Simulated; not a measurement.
## From formation energies to a reaction energy: Al6NiPd5

Level of theory: DFT PBE, scalar-relativistic, plane waves, PAW. Settings: cutoff 420 eV, Γ-centred meshes spaced at most about 0.3 Å⁻¹, and about 0.25 Å⁻¹ or finer for metals (2π included), Gaussian smearing. No spin polarisation.

Formation energies are uncorrected and refer to the elements' standard structures at the same level.

Temperature and zero-point effects are left out.

A trial structure of Al6NiPd5 (reached from: Ni/Pd ordered on a cell of AlNi; relaxed: space group P4/mmm (No. 123), a = 4.297 Å, c = 9.215 Å) has a formation energy of -0.811 eV/atom. At its composition the lowest mixture among the elements and 17 reference phases computed alike (others may be missing) consists of these:

| phase | source | ΔE_f (eV/atom) |
| --- | --- | --- |
| AlNi (P4/mmm) | Materials Project | -0.653 |
| AlPd (P2_13) | Materials Project | -0.901 |

**Question.** Write the balanced decomposition and find its energy per atom, per formula unit and per mole of formula units.

**Answer.** Balancing Al, Ni and Pd gives Al6NiPd5 → AlNi + 5 AlPd. The left side holds 12 atoms, and the products take 2/12 (AlNi) and 10/12 (AlPd) of them. The mixture therefore lies at 2/12 × (-0.653) + 10/12 × (-0.901) = -0.860 eV/atom. The reaction energy is -0.860 − (-0.811) = -0.049 eV/atom. Times 12 atoms that is -0.588 eV per Al6NiPd5, and times 96.485 it is -57 kJ per mole of Al6NiPd5. Decomposition is downhill, so the trial structure is unstable against this mixture.
